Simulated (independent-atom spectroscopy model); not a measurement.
X-ray reflectivity of Au / GaN

Simulated: specular X-ray reflectivity by Parratt recursion with Névot-Croce roughness and Henke factors; no beam divergence or background; θ is the grazing angle of incidence, not 2θ. Photon energy 17479.3 eV; layers from the top.

| layer | density (g/cm³) | thickness (nm) | roughness of its top (nm) |
| --- | --- | --- | --- |
| Au | 17.52 | 13.9 | 0.13 |
| GaN | 6.15 | substrate | 0.39 |

(θ (°), log₁₀ R): (0.080, -0.03), (0.110, -0.05), (0.140, -0.07), (0.170, -0.09), (0.200, -0.14), (0.230, -0.23), (0.260, -0.53), (0.290, -1.25), (0.320, -1.11), (0.350, -1.40), (0.380, -2.11), (0.410, -1.88), (0.440, -1.77), (0.470, -2.09), (0.500, -2.72), (0.530, -2.48), (0.560, -2.28), (0.590, -2.45), (0.620, -2.98), (0.650, -3.10), (0.680, -2.76), (0.710, -2.75), (0.740, -3.06), (0.770, -3.53), (0.800, -3.29), (0.830, -3.09), (0.860, -3.18), (0.890, -3.56), (0.920, -3.79), (0.950, -3.51), (0.980, -3.41), (1.010, -3.58), (1.040, -3.94), (1.070, -3.97), (1.100, -3.74), (1.130, -3.72), (1.160, -3.93), (1.190, -4.21), (1.220, -4.14), (1.250, -3.98), (1.280, -4.01), (1.310, -4.22), (1.340, -4.41), (1.370, -4.31), (1.400, -4.22), (1.430, -4.28), (1.460, -4.47), (1.490, -4.58), (1.520, -4.49), (1.550, -4.45), (1.580, -4.53), (1.610, -4.68), (1.640, -4.74), (1.670, -4.68), (1.700, -4.67), (1.730, -4.75), (1.760, -4.87), (1.790, -4.90), (1.820, -4.86), (1.850, -4.87)

The reflectivity stays below one half from 0.26° on. Away from its ends the grid shows 12 minima deeper than 0.02 in log₁₀ R, and log₁₀ R is -4.9 at 1.85°.
